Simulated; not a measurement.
## Barrier materials for tunnel junctions

For a tunnel junction or a leaky gate film, the slowest evanescent state at the electrodes' Fermi level sets the resistance.

sapphire serves as the reference. The Fermi level is put at mid-gap. Of the planes computed for each crystal, the one with the slowest decay is listed. Wanted: the thickness for 8 decades of attenuation, and how many decades a 1.0 nm film gains over the reference.

Data:

Where the numbers come from: plane, in the cell as filed, gap, decay constant k, slowest state: r²SCAN, complex band structure, on cells taken as filed or relaxed beforehand.

Working rules: decades per nm = 2k × 10 Å/ln 10 = 8.686 k; thickness = 8/(decades per nm); extra decades of a 1.0 nm film = 1.0 × (row − reference).

```tsv
crystal	plane, in the cell as filed	gap on the mesh (eV)	k at mid-gap (1/Å)	planes computed	slowest state	decades per nm	thickness (nm)	decades beyond the reference
Li3AlH6 (R-3, hR20)	(001)	4.21	0.344	2	at Γ	2.988	2.68	−0.4
sapphire (α-Al2O3), reference	(001)	6.77	0.391	2	at Γ	3.396	2.36	0.0
GaAlN2 (P3m1, hP4)	(001)	3.37	0.225	1	at Γ	1.954	4.09	−1.4
CdAl2S4 (I-4, tI14)	(100)	3.37	0.248	1	at Γ	2.154	3.71	−1.2
```

Whether these are the forms stable at ambient conditions was not checked: Li3AlH6 (R-3, hR20); CdAl2S4 (I-4, tI14). No claim is made that these are known or stable phases: GaAlN2 (P3m1, hP4). Cells under pressure at the level used (negative: too large): sapphire −7 GPa. Spin–orbit coupling is left out unless named; it moves the gap of GaAlN2 (P3m1, hP4) by under 0.05 eV; no shift is given for CdAl2S4 (I-4, tI14).

Worked example:

Arithmetic for CdAl2S4 (I-4, tI14):

1. decades per nm: 8.686 × 0.248 = 2.154
2. thickness: 8/2.154 = 3.71 nm
3. decades beyond the reference: 1.0 × (2.154 − 3.396) = −1.2

The steps for sapphire:

1. decades per nm: 8.686 × 0.391 = 3.396
2. thickness: 8/3.396 = 2.36 nm

Result:

By decades per nm (highest first): sapphire (3.396 ± 0.20), Li3AlH6 (R-3, hR20) (2.988 ± 0.18), CdAl2S4 (I-4, tI14) (2.154 ± 0.13), GaAlN2 (P3m1, hP4) (1.954 ± 0.12). The ± follows from allowances picked for this note (decay constant k 6 %), carried to first order and added in quadrature; ≈ joins neighbours closer than their two ± added in quadrature. 0 of the 3 others clearly beat the reference on this figure.

Caveats:

The gaps are the functional's own, as a rule smaller than measured ones, and k shrinks with them; planes not computed could decay more slowly; interface matching and symmetry filtering by the electrodes are not included. Where several phases of a formula are at hand, those over 0.1 eV/atom above the lowest were not drawn (by r²SCAN where it compared them, else by the largest value; a layered or molecular lowest phase counts only with a dispersion term); other phases could lie lower still. Crystals of Pb, Bi, Tl or Hg, those whose gap spin–orbit coupling moves by over 0.3 eV, and those of Te, I or Sb with no such test at hand were not drawn. Each row is the phase named, which need not be the stable one under ambient conditions. Rows were sampled with a lean to familiar crystals, related or not, whatever their agreement with measurement; tables with many equal figures were not kept. Limits of the draw: gap over 1 eV, no layered crystals, primitive or conventional cells alone; no unfamiliar magnets, and cubic perovskites only if shown or known to be stable. As a rule kept out of such tables: 4f compounds, open-shell compounds run without a Hubbard term, cells found unstable in the tests at hand, cells close to a higher symmetry, and runs set to a pressure or over 12 % in volume from the crystal's fullest run.
